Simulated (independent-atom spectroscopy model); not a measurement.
Simulated ion backscattering from a thin film (Rutherford cross sections with L'Ecuyer screening, mean atomic weights, no energy loss or resonances); ideal resolution, and atoms about as light as the ion give no peak. Conditions: 0.3 MeV ¹H ions, scattering angle 170°.

Question: Which composition gives this spectrum?

| energy (keV) | relative intensity |
| --- | --- |
| 207.0 | 0.21 |
| 288.6 | 100.0 |
| 290.1 | 82.0 |

In this model the signal per atom, relative to the largest, is 0.0101 for the peak at 207.0, 0.813 for the peak at 288.6, 1.00 for the peak at 290.1.

A. Sn₂BRh₂
B. Sn₂BRh₃
C. Sn₄BRh₆
D. Sn₅B₂Rh₆

Answer: C. Assignments: 207.0 B, 288.6 Rh, 290.1 Sn. Intensity over signal per atom gives B 0.21/0.0101 ≈ 20, Rh 100.0/0.813 ≈ 120, Sn 82.0/1.00 ≈ 82, in the ratio 1 : 6 : 4.
